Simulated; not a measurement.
In plane-wave PAW PBE, MgSe in the wurtzite structure (P6_3mc) relaxes to a = 4.257 Å, c = 6.865 Å. Mg has 4 nearest neighbours from 2.59 Å (tetrahedral); Se has 4 nearest neighbours from 2.59 Å (tetrahedral). Its formation energy from the elements is -1.26 eV/atom, with no fitted shifts.

It is gapped at this level: 2.56 eV (direct). The valence maximum lies at Γ and the conduction minimum at Γ.

The first step of the workflow began from a Materials Project structure, measured or hypothetical; the Crystallography Open Database copy checked does not list it. COD files the formula under space group No. 225, so this cell is another polymorph or a model. Whether it is the stable phase at ambient conditions was not checked. The PBE relaxation kept the symmetry of its start; its stability against distortions is not shown here. The references are the lowest solids computed at this level, not always the standard phases. Scalar-relativistic: spin–orbit coupling is off unless named, which matters more the heavier the elements.

Potentials: the later of the program's two PAW sets.
